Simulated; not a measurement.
# Property card for BaTiO$_{3}$

BaTiO$_{3}$:
```
CELL_PARAMETERS angstrom
      0.00000     2.79411    -2.79914
      0.00000     2.79411     2.79914
      3.92410     0.00000     0.00000
ATOMIC_POSITIONS crystal
  Ba 0.99831 0.00169 0.00000
  Ti 0.48830 0.51170 0.50000
  O  0.50894 0.98550 0.50000
  O  0.01450 0.49106 0.50000
  O  0.51006 0.48994 0.00000
```

Space group Amm2 (No. 38); conventional cell a = 3.9241 Å, b = 5.5882 Å, c = 5.5983 Å, α = 90.00°, β = 90.00°, γ = 90.00°.

Method: LDA (plane waves, PAW). The cell and atoms are relaxed at this level. Other levels are named where they apply.

Cell and energy:

```
Item                                                          Result
-----------------------------------------------------  -------------
Volume per atom                                             12.28 Å³
Density                                                   6.31 g/cm³
Formation energy from the elements (no fitted shifts)  -3.33 eV/atom
```

Electronic structure:

```
Property                                                                                                  Value
----------------------------------------  ---------------------------------------------------------------------
Band gap                                                                                     2.03 eV (indirect)
Valence-band maximum                      at T (k = 0.500, 0.500, 0.500 in fractions of the reciprocal vectors)
Conduction-band minimum                                                                                    at Γ
Smallest direct gap on the standard path                                                                2.21 eV
Electron effective mass                                                  0.42, 0.69, 1.00 mₑ (principal values)
Hole effective mass                                                        0.81, 1.4, 2.6 mₑ (principal values)
```

Mechanics:

```
Item                                  Value
----------------------------------  -------
Bulk modulus (Birch–Murnaghan fit)  149 GPa
Pressure derivative B′                  8.5
```

Dielectric response:

```
Quantity                                                                  Result
----------------------------------------  --------------------------------------
Electronic dielectric constant ε∞ (DFPT)         6.51 (xx), 6.31 (yy), 6.04 (zz)
Born charges (a third of the trace)       Ba +2.79, Ti +6.71, O -3.26 to -3.12 e
Largest static χ(2) component                                            42 pm/V
```

Phonons:

```
Item                                                                          Value
--------------------------------------------------  -------------------------------
Highest zone-centre frequency (without LO–TO term)                         510 cm⁻¹
Zone-centre stability                               unstable, softest mode 69i cm⁻¹
```

This is a known low-temperature phase of the composition, computed here at zero pressure and temperature. Symmetry was held in the LDA relaxation. No spin polarisation was allowed. The references are the lowest solids computed at this level, not always the standard phases (solids in place of the gases). Spin–orbit coupling is left out wherever it is not named.

Potentials: the earlier of the program's two PAW sets. The files were generated under PBE; for other functionals the program regenerates the frozen cores, and for LDA and PBEsol the local potential too.
